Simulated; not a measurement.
Here is the system:

NaYS$_{2}$:
```
CELL_PARAMETERS angstrom
      1.96790     1.13617     6.58525
     -1.96790     1.13617     6.58525
      0.00000    -2.27233     6.58525
ATOMIC_POSITIONS crystal
  Na 0.00000 0.00000 0.00000
  Y  0.50000 0.50000 0.50000
  S  0.24259 0.24259 0.24259
  S  0.75741 0.75741 0.75741
```

This is the PBEsol-relaxed structure. Tensor components refer to the Cartesian frame of this cell.

All from the unnamed program at the PBEsol level (PAW), unless another level is named. Predict the bulk modulus (Birch–Murnaghan fit).

47.3 GPa.

And the elastic constants (relaxed ions, GPa)?

C11 = 111, C12 = 29.1, C13 = 25.1, C14 = 5.4, C33 = 68.6, C44 = 26.5.

Space group R-3m. The first step of the workflow began from a Materials Project structure, measured or hypothetical; the Crystallography Open Database files this formula in space group No. 166, but the cells were not matched. Its standing as an ambient phase is unchecked. Symmetry was held in the PBEsol relaxation; whether a distortion lowers the energy is not shown. The run is not spin-polarised.

Potentials: the later of the program's two PAW sets.
